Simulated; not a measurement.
Monolayer Se (β-tellurene-type, P2/m in the vacuum cell, 3 atoms) under equal strain ε along x and y, atoms relaxed, the unnamed program at the r²SCAN+D4 level (PAW). Strained cells keep size and symmetry, so the layer's thickness can relax, but ripples longer than the cell and distortions that break the symmetry are not allowed; words on stability below refer to the unstrained layer.

```json
[
 {"ε (%)": "-4", "tension xx (N/m)": "-2.59", "gap on the k-mesh (eV)": "1.54"},
 {"ε (%)": "-2", "tension xx (N/m)": "?", "gap on the k-mesh (eV)": "?"},
 {"ε (%)": "0", "tension xx (N/m)": "0.01", "gap on the k-mesh (eV)": "1.62"},
 {"ε (%)": "2", "tension xx (N/m)": "0.95", "gap on the k-mesh (eV)": "1.55"},
 {"ε (%)": "4", "tension xx (N/m)": "1.70", "gap on the k-mesh (eV)": "1.35"}
]
```

Problem. Fit the shown tensions and predict the withheld one.

Solution. A parabola gives σ = 0.00 + 53.6ε + (-280)ε² N/m, whose slope estimates C11 + C12. At ε = -0.02 that is -1.18 N/m. The run itself gave -1.17 N/m.

Problem. Do the same for the gap, with a straight line.

Solution. E_g = 1.52 + (-1.97)ε eV gives 1.56 eV. The run gave 1.63 eV, so a line does not hold over the range.

The layer was typed in or built on a layer type; whether it exists free-standing was not checked. The r²SCAN+D4 relaxation kept the symmetry of its start; whether a distortion lowers the energy is not shown. Scalar-relativistic: spin–orbit coupling is off unless named, which matters more the heavier the elements.

Potentials: the later of the program's two PAW sets.
